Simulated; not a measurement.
TiO$_{2}$:
```
CELL_PARAMETERS angstrom
     -1.88448     1.88448     4.78029
      1.88448    -1.88448     4.78029
      1.88448     1.88448    -4.78029
ATOMIC_POSITIONS crystal
  Ti 0.00000 0.00000 0.00000
  Ti 0.75000 0.25000 0.50000
  O  0.95739 0.45739 0.50000
  O  0.20739 0.20739 0.00000
  O  0.79261 0.79261 0.00000
  O  0.54261 0.04261 0.50000
```

Relaxed with PBEsol. Independent-particle spectrum: no excitons, no local fields, no scissors shift; 0.1 eV broadening; ε₁ of the summed bands alone.

Q: Tabulate the dielectric function from PBEsol in a plane-wave PAW code.

A: 

| E (eV) | ε₁ xx | ε₂ xx | ε₁ zz | ε₂ zz |
|---|---|---|---|---|
| 0.0 | 6.75 | 0.00 | 6.33 | 0.00 |
| 0.4 | 6.79 | 0.00 | 6.37 | 0.00 |
| 0.8 | 6.93 | 0.00 | 6.47 | 0.00 |
| 1.2 | 7.18 | 0.00 | 6.66 | 0.00 |
| 1.6 | 7.60 | 0.00 | 6.96 | 0.00 |
| 2.0 | 8.33 | 0.00 | 7.44 | 0.00 |
| 2.4 | 10.37 | 0.32 | 8.24 | 0.00 |
| 2.8 | 9.99 | 3.04 | 9.92 | 0.04 |
| 3.2 | 11.02 | 3.67 | 16.49 | 4.82 |
| 3.6 | 12.56 | 8.27 | 6.31 | 8.34 |
| 4.0 | 6.39 | 10.03 | 7.45 | 6.39 |
| 4.4 | 2.61 | 8.54 | 0.45 | 8.37 |
| 4.8 | 3.98 | 9.00 | 1.88 | 4.84 |
| 5.2 | 0.58 | 9.03 | 3.50 | 2.93 |
| 5.6 | -1.25 | 5.03 | 4.46 | 3.18 |
| 6.0 | 1.28 | 3.71 | 4.26 | 5.14 |
| 6.4 | 2.64 | 4.39 | 7.00 | 3.26 |
| 6.8 | 3.13 | 5.37 | 6.05 | 7.15 |
| 7.2 | -0.07 | 7.03 | 7.75 | 11.38 |
| 7.6 | -0.85 | 5.30 | -1.43 | 13.25 |
| 8.0 | -1.77 | 5.15 | -3.77 | 7.43 |
| 8.4 | -2.28 | 3.49 | -4.16 | 4.49 |
| 8.8 | -0.77 | 2.04 | -0.14 | 3.79 |
| 9.2 | -0.20 | 3.24 | -3.42 | 6.19 |
| 9.6 | -1.37 | 2.15 | -3.85 | 2.79 |
| 10.0 | -0.75 | 1.70 | -2.86 | 1.66 |
| 10.4 | -0.55 | 1.53 | -2.08 | 1.23 |
| 10.8 | -0.24 | 1.39 | -1.60 | 0.67 |
| 11.2 | -0.17 | 1.26 | -0.98 | 0.52 |
| 11.6 | 0.15 | 1.18 | -0.42 | 0.34 |
| 12.0 | -0.03 | 1.37 | -0.22 | 0.58 |

Q: From ε at 3.9 eV (xx: 7.14 + 10.72i), find n, k, the normal reflectivity and the absorption coefficient.

A: n = 3.16, k = 1.694, R = 37 %, α = 2kE/ħc = 670000 cm⁻¹.

With all bands, ε∞ without local fields is 7.03 (xx = yy), 6.61 (zz). DFPT, with local fields, gives 6.85 (xx = yy), 6.28 (zz).

Space group I4_1/amd (anatase). Symmetry was held in the PBEsol relaxation. The run is not spin-polarised.

Potentials: the earlier of the program's two PAW sets. The files were generated under PBE; for other functionals the program regenerates the frozen cores, and for LDA and PBEsol the local potential too.
